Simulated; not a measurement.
Input:

TaC (rock salt)

```
TaC
1.0
    0.00000     4.47586     4.47586
    2.23793     0.00000     2.23793
    2.23793     2.23793     0.00000
C Ta
2 2
Direct
  0.00000   0.00000   0.00000
  0.50000   0.00000   0.00000
  0.25000   0.50000   0.50000
  0.75000   0.50000   0.50000
```

Scan: atom 1 (C, nearest neighbour Ta at 2.238 Å; its periodic images, 3.2 Å or more away, move with it) is displaced along Cartesian [111], direction (0.577, 0.577, 0.577) in Cartesian axes, by s. The other atoms stay.

The numbers are results of PBE (plane waves to 420 eV, PAW, scalar-relativistic), not measurements. k mesh 7×14×14 (Γ-centred), Fermi-Dirac smearing 0.05 eV. The energy includes the smearing's −TS. With partly filled bands, energies and forces of such displacements shift with the k mesh and the smearing. Spin-orbit coupling is left out, though Ta is heavy. TaC is run without spin polarisation. TaC was relaxed with its symmetry unable to fall. ΔE is measured from the undisplaced structure.

The scan covers s from -0.220 to 0.220 Å in 11 points.

**Question.** Is this a single well or a double well?

**Answer.** A single well with its minimum at or next to zero displacement.

**Question.** Is the energy the same for equal positive and negative displacements?

**Answer.** Even: the same for both signs. With its periodic images moving along, the atom's site symmetry in this cell is -3m.

**Question.** What is the force constant k = d²E/ds² of this move at s = 0?

**Answer.** 14.4 eV/Å².

(For displaced atoms, the force is minus the slope of the energy, and its curvature is a force constant, which sets phonon frequencies.)
